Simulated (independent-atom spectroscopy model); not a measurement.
Peak areas are calculated for a homogeneous solid (computed cross sections, dipole angular factors, TPP-2M paths, tabulated binding energies of the elements, no chemical shifts). The TPP-2M gap parameter is set to 0, which shortens the paths if the solid is an insulator. Listed are full shells bound by more than 14 eV, with kinetic energy above 150 eV and area above 1 % of the strongest (a doublet is listed only if both partners pass the cuts on binding and kinetic energy, and then whole if its stronger partner passes 1 %); Auger lines and the 2s levels of N, O and F are left out, and shallow levels are bands in real solids. Conditions: photon energy 1486.7 eV, 90° between source and analyser; density 4.102 g/cm³.

Question: Every element of the compound shows at least one peak. Which elements are present, and in what ratio?

| binding energy (eV) | relative intensity |
| --- | --- |
| 22.0 | 6.1 |
| 32.0 | 2.2 |
| 72.6 | 14.2 |
| 117.8 | 23.7 |
| 127.7 | 39.5 |
| 133.0 | 27.4 |
| 257.0 | 25.4 |
| 284.0 | 11.7 |
| 360.0 | 9.9 |
| 1127.5 | 100.0 |
| 1158.6 | 64.0 |

In this model the signal per atom, relative to the largest, is 1.00 for the peak at 1127.5, 0.0593 for the peak at 117.8.

Answer: EuAl₄. Assignments: 22.0 Eu 5p, 32.0 Eu 5s, 72.6 Al 2p, 117.8 Al 2s, 127.7 Eu 4d5/2, 133.0 Eu 4d3/2, 257.0 Eu 4p3/2, 284.0 Eu 4p1/2, 360.0 Eu 4s, 1127.5 Eu 3d5/2, 1158.6 Eu 3d3/2. Intensity over signal per atom gives Eu 100.0/1.00 ≈ 100, Al 23.7/0.0593 ≈ 400, in the ratio 1 : 4.
